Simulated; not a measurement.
With plane-wave PAW PBEsol, CdTe in the CsCl type structure (Pm-3m) relaxes to a = 3.703 Å. Cd has 8 nearest neighbours from 3.21 Å (cubic). Its formation energy from the elements is 0.085 eV/atom, with no fitted shifts.

Electronic character: metallic (no gap). Gap from PBEsol with spin–orbit coupling: none (metallic).

An equation-of-state fit gives a bulk modulus of 55.7 GPa. The relaxed-ion elastic constants in GPa are C11 = 53.0, C12 = 56.2, C44 = -1.0. The highest mode at Γ lies at 61 cm^-1.

The start of the workflow was typed in or built on a structure type; neither database checked (COD, Materials Project) lists it. It is not the phase usual at ambient conditions (space group No. 216). The PBEsol relaxation kept the symmetry of its start. At this level the phase is mechanically unstable. As this level gives no gap, shear constants depend on the k-mesh and smearing (Fermi–Dirac, 0.1 eV here). As this level gives no gap, phonon frequencies hold no LO–TO term and depend on the k-mesh and smearing (Fermi–Dirac, 0.1 eV here). The references are the lowest solids computed at this level, not always the standard phases. Scalar-relativistic: spin–orbit coupling is off unless named, which matters more the heavier the elements.

Potentials: the earlier of the program's two PAW sets. The files were generated under PBE; for other functionals the program regenerates the frozen cores, and for LDA and PBEsol the local potential too.
